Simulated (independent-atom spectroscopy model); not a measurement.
# X-ray reflectivity of VO₂ / Zr / CoSi₂ / SiO₂

Calculated: specular X-ray reflectivity by Parratt recursion with Névot-Croce roughness and Henke factors; no beam divergence or background; θ is the grazing angle of incidence, not 2θ. Photon energy 6930.3 eV; layers from the top.

| layer | density (g/cm³) | thickness (nm) | roughness of its top (nm) |
| --- | --- | --- | --- |
| VO₂ | 4.35 | 17.8 | 1 |
| Zr | 5.83 | 35 | 0.85 |
| CoSi₂ | 4.32 | 2.11 | 0.61 |
| SiO₂ | 2.2 | substrate | 0.24 |

```csv
θ (°),log₁₀ R
0.07,-0.01
0.09,-0.02
0.11,-0.02
0.13,-0.03
0.15,-0.03
0.17,-0.04
0.19,-0.05
0.21,-0.05
0.23,-0.06
0.25,-0.07
0.27,-0.09
0.29,-0.11
0.31,-0.14
0.33,-0.19
0.35,-0.34
0.37,-0.95
0.39,-1.24
0.41,-1.16
0.43,-0.96
0.45,-1.13
0.47,-1.58
0.49,-1.44
0.51,-1.70
0.53,-2.69
0.55,-2.11
0.57,-2.06
0.59,-2.62
0.61,-2.30
0.63,-1.97
0.65,-2.09
0.67,-2.52
0.69,-2.51
0.71,-2.31
0.73,-2.47
0.75,-3.10
0.77,-3.37
0.79,-2.92
0.81,-3.04
0.83,-3.68
0.85,-3.29
0.87,-2.91
0.89,-2.94
0.91,-3.27
0.93,-3.42
0.95,-3.17
0.97,-3.15
0.99,-3.47
1.01,-4.13
1.03,-3.93
1.05,-3.74
1.07,-4.06
1.09,-4.79
1.11,-4.00
1.13,-3.72
1.15,-3.85
1.17,-4.26
1.19,-4.13
1.21,-3.83
1.23,-3.86
1.25,-4.26
```

The reflectivity stays below one half from 0.35° on. Away from its ends the grid shows 11 minima deeper than 0.02 in log₁₀ R, and log₁₀ R is -4.3 at 1.25°.
